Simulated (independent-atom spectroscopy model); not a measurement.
Ion backscattering of MnFeGe

Material: MnFeGe, density 8.286 g/cm³ (from a DFT-relaxed cell). Calculated for a thin film: kinematic factor at the mean atomic weight, Rutherford cross section in the laboratory frame with L'Ecuyer screening, area = atoms × cross section. Energy loss, isotope splitting and nuclear resonances are left out, resolution is ideal, and atoms about as light as the ion give no peak.

Conditions: 2 MeV ⁴He ions, scattering angle 170°.

| energy (keV) | assignment | relative intensity | kinematic factor | cross section (b/sr) |
| --- | --- | --- | --- | --- |
| 1497 | Mn | 60.8 | 0.7485 | 0.811 |
| 1504 | Fe | 65.8 | 0.7520 | 0.877 |
| 1607 | Ge | 100.0 | 0.8033 | 1.33 |

Q: How do the shares of the listed intensity compare with the atomic fractions?

A: Ge: 44.1 % of the intensity, 33.3 % of the atoms; Fe: 29.0 % of the intensity, 33.3 % of the atoms; Mn: 26.8 % of the intensity, 33.3 % of the atoms. The Rutherford cross section grows roughly as Z².
